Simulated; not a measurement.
BAs:
```xyz
2
Lattice="0.0000 2.3839 2.3839 2.3839 0.0000 2.3839 2.3839 2.3839 0.0000" Properties=species:S:1:pos:R:3 pbc="T T T"
B      3.5758     3.5758     3.5758
As     0.0000     0.0000     0.0000
```

Relaxed with PBEsol. Special points in fractions of this cell's reciprocal vectors: Γ (0.000, 0.000, 0.000); X (0.500, 0.000, 0.500); U (0.625, 0.250, 0.625); K (0.375, 0.375, 0.750); L (0.500, 0.500, 0.500); W (0.500, 0.250, 0.750).

Task: List the band energies nearest the valence-band maximum at these points for plane-wave PAW PBEsol.

Result: In eV from the valence-band maximum; about four levels below and three above (degenerate sets whole), none deeper than 8.9 eV; … stands for higher levels left out; points with the same levels are listed once.

```
k              below           above
-  -----------------  --------------
Γ     0.00 0.00 0.00  3.25 3.25 3.25
X  -8.55 -4.12 -4.12     1.31 1.34 …
U  -8.16 -6.04 -3.52  1.95 5.49 9.24
L  -8.86 -1.84 -1.84  2.68 4.75 4.75
W  -8.06 -5.57 -5.27  5.19 5.94 6.69
```

Space group F-43m (zinc blende). Symmetry was held in the PBEsol relaxation. Spin–orbit coupling is left out wherever it is not named.

Potentials: the earlier of the program's two PAW sets. The files were generated under PBE; for other functionals the program regenerates the frozen cores, and for LDA and PBEsol the local potential too.
